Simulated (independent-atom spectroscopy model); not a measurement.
# Photoelectron survey of RbH₂N

Material: RbH₂N, density 2.785 g/cm³ (from a DFT-relaxed cell). Simulated survey. Each area is atoms × Dirac-Hartree-Slater cross section × dipole angular factor (unpolarised light) × TPP-2M mean free path, with flat transmission and tabulated elemental binding energies, so there are no chemical shifts. The TPP-2M gap parameter is set to 0, which shortens the paths if the solid is an insulator. Listed are full shells bound by more than 14 eV, with kinetic energy above 150 eV and area above 1 % of the strongest (a doublet is listed only if both partners pass the cuts on binding and kinetic energy, and then whole if its stronger partner passes 1 %); Auger lines and the 2s levels of N, O and F are left out, and shallow levels are bands in real solids.

Conditions: photon energy 1486.7 eV, 54.7° between source and analyser.

| binding energy (eV) | assignment | relative intensity |
| --- | --- | --- |
| 15.3 | Rb 4p3/2 | 11.6 |
| 16.3 | Rb 4p1/2 | 6.1 |
| 30.5 | Rb 4s | 7.0 |
| 112.0 | Rb 3d5/2 | 66.7 |
| 113.0 | Rb 3d3/2 | 45.8 |
| 239.1 | Rb 3p3/2 | 100.0 |
| 248.7 | Rb 3p1/2 | 51.4 |
| 326.7 | Rb 3s | 42.1 |
| 401.6 | N 1s | 40.0 |

Question: How do the shares of the listed intensity compare with the atomic fractions?

Answer: Rb: 89.2 % of the intensity, 25.0 % of the atoms; N: 10.8 % of the intensity, 25.0 % of the atoms. Subshell cross sections and mean free paths differ from peak to peak. No peak is listed for H (not excited, outside the range or under the cut).
